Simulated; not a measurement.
Ag₂Pt:
```
CELL_PARAMETERS angstrom
      4.69838     0.00000     0.00000
     -2.34919     4.06892     0.00000
      0.00000     0.00000    26.00000
ATOMIC_POSITIONS crystal
  Ag 0.33333 0.66667 0.50000
  Ag 0.66667 0.33333 0.50000
  Pt 0.00000 0.00000 0.50000
```
The layer is periodic in x and y and isolated along z.

Relaxed with PBE.

Tabulate the total density of states from PBE (plane waves, PAW).

States/eV per cell of 3 atoms, means over 0.25 eV bins, energy of the bin centre from the Fermi level.

```tsv
E (eV)	total
-6.00	0.00
-5.75	0.56
-5.50	0.70
-5.25	4.33
-5.00	2.70
-4.75	5.95
-4.50	4.76
-4.25	3.68
-4.00	1.98
-3.75	8.06
-3.50	15.11
-3.25	4.68
-3.00	6.64
-2.75	10.33
-2.50	11.98
-2.25	3.41
-2.00	2.39
-1.75	1.99
-1.50	2.71
-1.25	2.83
-1.00	2.58
-0.75	7.56
-0.50	4.22
-0.25	16.73
0.00	3.15
0.25	0.87
0.50	0.69
0.75	0.69
1.00	0.68
1.25	0.68
1.50	0.68
1.75	0.70
2.00	1.03
2.25	1.10
2.50	1.17
2.75	1.39
3.00	1.30
3.25	1.43
3.50	1.15
3.75	1.06
4.00	1.27
4.25	1.14
4.50	1.13
4.75	1.15
```

Space group P6/mmm. The layer was typed in or built on a layer type; whether it exists free-standing was not checked. It is flat by the symmetry kept. The PBE relaxation kept the symmetry of its start; its stability against distortions is not shown here. No spin polarisation was allowed. Spin–orbit coupling is left out wherever it is not named.

Potentials: the later of the program's two PAW sets.
